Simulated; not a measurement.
Data:

TiPbO3:
```yaml
crystal:
  lattice:
    - [3.86053, 0.00000, 0.00000]
    - [0.00000, 3.86053, 0.00000]
    - [0.00000, 0.00000, 4.25941]
  atoms:
    - { symbol: Ti, position: [0.50000, 0.50000, 0.46583] }
    - { symbol: Pb, position: [0.00000, 0.00000, 0.00594] }
    - { symbol: O, position: [0.50000, 0.50000, 0.87941] }
    - { symbol: O, position: [0.50000, 0.00000, 0.37740] }
    - { symbol: O, position: [0.00000, 0.50000, 0.37740] }
```

This is the PBEsol-relaxed structure.

### Question
All from DFT-PBEsol with PAW potentials, unless another level is named. Estimate the band gap.

### Answer
1.70 eV (indirect).

### Question
Give the weight of the valence-edge state by species (Voronoi cells).

### Answer
O 72 %, Pb 27 %.

### Question
Next, the conduction-band minimum?

### Answer
at Z.

### Question
Next, the valence-band maximum?

### Answer
at X.

Space group P4mm. Symmetry was held in the PBEsol relaxation. The run is not spin-polarised. Spin–orbit coupling is left out wherever it is not named.

Potentials: the later of the program's two PAW sets.
